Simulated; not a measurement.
A run. Input:

Input:
```yaml
crystal:
  lattice:
    - [8.8169007138, 0.0, 0.0]
    - [0.0, 5.6750790679, 0.0]
    - [0.0, 0.0, 10.6513739456]
  atoms:
    - { symbol: Ba, position: [0.346805544, 0.75, 0.4203834924] }
    - { symbol: Ba, position: [0.653194456, 0.25, 0.5796165076] }
    - { symbol: Ba, position: [0.153194456, 0.25, 0.9203834924] }
    - { symbol: Ba, position: [0.846805544, 0.75, 0.0796165076] }
    - { symbol: Ba, position: [0.4800516509, 0.75, 0.8220473416] }
    - { symbol: Ba, position: [0.5199483491, 0.25, 0.1779526584] }
    - { symbol: Ba, position: [0.0199483491, 0.25, 0.3220473416] }
    - { symbol: Ba, position: [0.9800516509, 0.75, 0.6779526584] }
    - { symbol: Sn, position: [0.250885814, 0.75, 0.1022715956] }
    - { symbol: Sn, position: [0.749114186, 0.25, 0.8977284044] }
    - { symbol: Sn, position: [0.249114186, 0.25, 0.6022715956] }
    - { symbol: Sn, position: [0.750885814, 0.75, 0.3977284044] }
kpoints:
  mp_grid: { grid: [3, 5, 3] }
  band_path:
    path:
      - [[0.0, 0.0, 0.0], [0.5, 0.0, 0.0], [0.5, 0.5, 0.0], [0.0, 0.5, 0.0], [0.0, 0.0, 0.0], [0.0, 0.0, 0.5], [0.5, 0.0, 0.5], [0.5, 0.5, 0.5], [0.0, 0.5, 0.5], [0.0, 0.0, 0.5]]  # Γ-X-S-Y-Γ-Z-U-R-T-Z
      - [[0.5, 0.0, 0.0], [0.5, 0.0, 0.5]]  # X-U
      - [[0.0, 0.5, 0.0], [0.0, 0.5, 0.5]]  # Y-T
      - [[0.5, 0.5, 0.0], [0.5, 0.5, 0.5]]  # S-R
      - [VBM, CBM]
    npoints: 9
hamiltonian:
  xc: r2scan
  pseudopotentials: { kind: paw }
scf:
  n_extra_bands: 24
  convergence: { dr2_threshold: 0.0000000001 }
  occupations: { method: fixed }
checkpoint: { write: static.run }
output:
  forces: true
  stress: true
  eigenvalues: true
  cutoff_correction: 700 eV
  dos:
    e_range: [-15.0, 12.0]
    de: 0.05
    nscf_kmesh: { grid: [5, 8, 4] }
    projected: { site_lists: { cell: [Ba, Sn] } }
```

Output (shortened):

```
Pseudopotential: Ba, paw, valence charge 10
Pseudopotential: Sn, paw, valence charge 14
Functional definition: r2SCAN
Crystal: 12 atoms, lattice volume = 532.959 Å³
Basis set: ecut = 500 eV, 13503 PW (Γ), exchange–correlation on 288×180×320 points (64 copies of the dense FFT grid, shifted against one another)
Bands: 92, of which v1, the nominal top of the filled ones, is band 68 counted from 1 (67 counted from 0)
Symmetry: 8 space group operations
Space group: Pnma (ITA 62), of the structure as read, at distance tolerance 8.1e-5 Å
k-points: 12 of 45
SCF iter   1: F=—  HF=-71879.114643 eV  |F-HF|=—  |Δ(HF+E_count)|=         —  Δρ=5.38e-3  dr2=4.65e-1  dr2_τ=2.64e-2  ethr=1.77e-3  ⟨swp⟩=6.1  Hψ=4132  notcnv=0  defer=243
preconditioner: auto → Resta (q_TF=auto, 2.173 Å⁻¹)
SCF iter   2: F=—  HF=-71879.463359 eV  |F-HF|=—  |Δ(HF+E_count)|=   3.49e-1  Δρ=2.30e-3  dr2=6.12e-2  dr2_τ=2.12e-3  ethr=3.42e-4  ⟨swp⟩=3.3  Hψ=1959  notcnv=0  defer=261
SCF iter   3: F=—  HF=-71879.461286 eV  |F-HF|=—  |Δ(HF+E_count)|=   2.07e-3  Δρ=7.74e-4  dr2=2.42e-3  dr2_τ=1.51e-4  ethr=4.50e-5  ⟨swp⟩=3.2  Hψ=1588  notcnv=0  defer=264
SCF iter   4: F=—  HF=-71879.462959 eV  |F-HF|=—  |Δ(HF+E_count)|=   1.67e-3  Δρ=2.18e-4  dr2=2.98e-4  dr2_τ=8.74e-6  ethr=1.78e-6  ⟨swp⟩=2.9  Hψ=1682  notcnv=0  defer=264
SCF iter   5: F=—  HF=-71879.463163 eV  |F-HF|=—  |Δ(HF+E_count)|=   2.04e-4  Δρ=3.43e-5  dr2=1.12e-5  dr2_τ=4.98e-7  ethr=2.19e-7  ⟨swp⟩=2.7  Hψ=1574  notcnv=0  defer=264
SCF iter   6: F=—  HF=-71879.463197 eV  |F-HF|=—  |Δ(HF+E_count)|=   3.39e-5  Δρ=1.17e-5  dr2=2.02e-6  dr2_τ=9.16e-8  ethr=8.21e-9  ⟨swp⟩=2.1  Hψ=1825  notcnv=0  defer=257
SCF iter   7: F=—  HF=-71879.463197 eV  |F-HF|=—  |Δ(HF+E_count)|=   1.66e-7  Δρ=3.54e-6  dr2=8.25e-8  dr2_τ=3.87e-9  ethr=1.49e-9  ⟨swp⟩=2.1  Hψ=1624  notcnv=0  defer=257
SCF iter   8: F=—  HF=-71879.463197 eV  |F-HF|=—  |Δ(HF+E_count)|=   9.83e-8  Δρ=9.14e-7  dr2=8.29e-9  dr2_τ=2.91e-10  ethr=6.07e-11  ⟨swp⟩=2.2  Hψ=1385  notcnv=0  defer=257
SCF iter  10: F=-71879.463197 eV  HF=-71879.463197 eV  |F-HF|=1.46e-11  |Δ(HF+E_count)|=  2.91e-10  Δρ=9.70e-8  dr2=7.77e-11  dr2_τ=3.23e-12  ethr=1.00e-12  ⟨swp⟩=21.1  Hψ=8757  notcnv=0
SCF 1 converged in 10 iterations: F = -71879.463197 eV  dr2 = 7.77e-11
NSCF: frozen V_eff on 64 k-points
NSCF: frozen V_eff on 56 k-points
NSCF: frozen V_eff on 7 k-points
NSCF: frozen V_eff on 7 k-points
NSCF: frozen V_eff on 7 k-points
NSCF: frozen V_eff on 7 k-points
NSCF: frozen V_eff on 7 k-points
NSCF: frozen V_eff on 122 k-points
NSCF: frozen V_eff on 45 k-points
SCF converged after 10 iterations
Free energy (F): -71879.463197 eV
Harris-Foulkes:  -71879.463197 eV  (|F-HF|=1.46e-11)
Internal energy: -71879.463197 eV  (E = F + TS)
E sigma→0 (E₀):  -71879.463197 eV
Estimated correction to a cutoff of 700 eV: -0.003477 eV
Fermi energy:    7.587094 eV
--- Per-component energies (eV) ---
  E_band       = -1021.555152
  E_kinetic    = 2092.177004
  E_local      = -7474.853669  (includes V_loc(G=0)·N_el)
  E_nonlocal   = 315.469806
  E_hartree    = 3650.907376
  E_xc         = -2749.994681
  E_vxc        = -1590.589407  (∫ρ·V_xc dr)
  E_paw        = -58656.341627  (= ΣΔE_a)
  E_vpaw       = -1749.290999  (= ΣTr[D̂ρ^β])
  E_aug_tail   = -0.000007  (compensation charges beyond the density's cutoff)
  E_vtau       = 83.717147  (kinetic-family band-sum trace: ∫τ·v_τ [+ j·A + Jᵃ·Aᵃ] dr)
  E_ewald      = -9060.332004
  E_core_change = 3.504607  (= ΣΔE_core)
  E_smearing   =  0.000000  (= −TS)
  E_closure    =  0.000000  (closes the sum)
  Σ components = -71879.463197   (vs F -71879.463197, Δ=0.00e0)
  [band-id]    e_kinetic+e_local+e_nonlocal+2·e_hartree+e_vxc+e_vpaw+e_augmentation_tail+e_vtau = -1021.555373   (vs E_band -1021.555152, Δ=-2.21e-4)
--- Forces (eV/Å), atoms counted from 1 ---
  atom   1  Ba     0.00010821     0.00000000     0.00044148
  atom   2  Ba    -0.00010821     0.00000000    -0.00044148
  atom   3  Ba    -0.00010821     0.00000000     0.00044148
  atom   4  Ba     0.00010821     0.00000000    -0.00044148
  atom   5  Ba    -0.00018637     0.00000000    -0.00028675
  atom   6  Ba     0.00018637     0.00000000     0.00028675
  atom   7  Ba     0.00018637     0.00000000    -0.00028675
  atom   8  Ba    -0.00018637     0.00000000     0.00028675
  atom   9  Sn     0.00010056     0.00000000    -0.00076891
  atom  10  Sn    -0.00010056     0.00000000     0.00076891
  atom  11  Sn    -0.00010056     0.00000000    -0.00076891
  atom  12  Sn     0.00010056     0.00000000     0.00076891
  max |Σ_I F_I| component: 4.34e-19 eV/Å
--- Stress (GPa, compression-positive) ---
        0.001538       0.000000       0.000000
        0.000000      -0.000270       0.000000
        0.000000       0.000000       0.001135
  P = ⅓ Tr σ = 0.0008 GPa (0.008 kbar)
--- Band table (eV; the first three rows and the last of 12) ---
  k-point 0: bands = ["-21.9917", "-21.9816", "-21.9786", "-21.9722", "-21.5938", "-21.5893", "-21.5683", "-21.5669", "-13.1270", "-13.1255", "-13.1253", "-13.1251", "-13.1238", "-13.1234", "-13.1228", "-13.1223", "-13.1206", "-13.1187", "-13.1187", …
  k-point 1: bands = ["-21.9898", "-21.9852", "-21.9759", "-21.9732", "-21.5927", "-21.5905", "-21.5679", "-21.5672", "-13.1267", "-13.1261", "-13.1252", "-13.1250", "-13.1236", "-13.1231", "-13.1231", "-13.1226", "-13.1203", "-13.1194", "-13.1185", …
  k-point 2: bands = ["-21.9896", "-21.9814", "-21.9778", "-21.9726", "-21.5911", "-21.5881", "-21.5705", "-21.5699", "-13.1269", "-13.1257", "-13.1257", "-13.1253", "-13.1228", "-13.1227", "-13.1222", "-13.1217", "-13.1205", "-13.1188", "-13.1187", …
  k-point 11: bands = ["-21.9822", "-21.9809", "-21.9773", "-21.9763", "-21.5845", "-21.5844", "-21.5765", "-21.5764", "-13.1262", "-13.1260", "-13.1258", "-13.1257", "-13.1218", "-13.1217", "-13.1213", "-13.1212", "-13.1196", "-13.1193", "-13.1191", …
```

Cost: around 13 core-minutes (rough) on shared cores.

The first step of the workflow began from a Materials Project structure, measured or hypothetical; the Crystallography Open Database copy checked does not list it. Whether it is the stable phase at ambient conditions was not checked. The r²SCAN relaxation kept the symmetry of its start; its stability against distortions is not shown here. Scalar-relativistic: spin–orbit coupling is off unless named, which matters more the heavier the elements.

Potentials: the later of the program's two PAW sets.

The program is a plane-wave DFT code.
